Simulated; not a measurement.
With plane-wave PAW PBEsol, Mg₃SnO in the anti-perovskite structure (Pm-3m) relaxes to a = 4.348 Å. Sn has 12 nearest neighbours from 3.07 Å (cuboctahedral); O has 6 nearest neighbours from 2.17 Å (octahedral). Against the elements it lies at -1.07 eV/atom, with no fitted shifts.

Electronic character: metallic (no gap). Gap from PBEsol with spin–orbit coupling: none (metallic).

An equation-of-state fit gives a bulk modulus of 73.6 GPa. The relaxed-ion elastic constants in GPa are C11 = 126, C12 = 47.7, C44 = 52.9. The elastic constants imply a Debye temperature near 434 K. The highest mode at Γ lies at 318 cm⁻¹.

The start of the workflow was typed in or built on a structure type; neither database checked (COD, Materials Project) lists it. Its standing as an ambient phase is unchecked. Symmetry was held in the PBEsol relaxation; of distortions, only those at the zone centre were tested. As this level gives no gap, shear constants depend on the k-mesh and smearing (Fermi–Dirac, 0.1 eV here). As this level gives no gap, phonon frequencies hold no LO–TO term and depend on the k-mesh and smearing (Fermi–Dirac, 0.1 eV here). The references are the lowest solids computed at this level, not always the standard phases (solids in place of the gases). Spin–orbit coupling is left out wherever it is not named.

Potentials: the earlier of the program's two PAW sets. The files were generated under PBE; for other functionals the program regenerates the frozen cores, and for LDA and PBEsol the local potential too.
